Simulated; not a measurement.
AlGeO$_{3}$:
```
CELL_PARAMETERS angstrom
      3.44081     0.00000     0.00000
      0.00000     3.44081     0.00000
      0.00000     0.00000     4.48069
ATOMIC_POSITIONS crystal
  Al 0.50000 0.50000 0.59650
  Ge 0.00000 0.00000 0.20610
  O  0.00000 0.50000 0.45097
  O  0.50000 0.00000 0.45097
  O  0.50000 0.50000 0.98567
```

Relaxed with r²SCAN+D4.

Problem. Map the electron localisation function on the plane through (0.500, 0.500, 0.596) spanned by u = [0, 0, 1] and v = [1, 1, 0] in lattice vectors, from plane-wave PAW r²SCAN+D4.

Solution. x is the fraction of u, y of v (the angle between them is 90°; rows are the nearest grid lines); atoms in the plane: Al at (0.00, 0.00), Ge at (0.61, 0.50), O at (0.39, 0.00).
```
|:  +@@@#--#@@%=.      :|
|   +@@@%++%@@%-        |
|   =%@@@%%@@@*:        |
|   :*%%@@@@@#-         |
|   .=*#%%%%*-.     ... |
|.   .-=+++=-.      ....|
|     .::::::....       |
|      ..::---::....    |
|      .:=+++==-::..    |
|      :+##*+=--:::..   |
|     .=#%#*=::.:::..   |
|     :*%%#*-:-:.:::.   |
|     :*%%#*-:-:.:::.   |
|     .=#%#*=::.:::..   |
|      :+##*+=--:::..   |
|      .:=+++==-::..    |
|      ..::---::....    |
|     .::::::....       |
|.   .-=+++=-.      ....|
|   .=*#%%%%*-.     ... |
|   :*%%@@@@@#-         |
|   =%@@@%%@@@*:        |
|   +@@@%++%@@%-        |
|:  +@@@#--#@@%=.      :|
```
Scale: ten equal steps from 0.005 (start of ' ') to 0.869 (end of '@'), in the order ' .:-=+*#%@'; x runs from 0.000 to 1.00, y from 0.000 (bottom) to 1.00 (top).

The density is the valence pseudo-density with augmentation charge, so density and ELF within about 1 Å of a nucleus are not all-electron values.

Space group P4mm. The start of the workflow was typed in or built on a structure type; neither database checked (COD, Materials Project) lists it. Whether it is the stable phase at ambient conditions was not checked. Symmetry was held in the r²SCAN+D4 relaxation; whether a distortion lowers the energy is not shown.

Potentials: the earlier of the program's two PAW sets. The files were generated under PBE; for other functionals the program regenerates the frozen cores, and for LDA and PBEsol the local potential too.
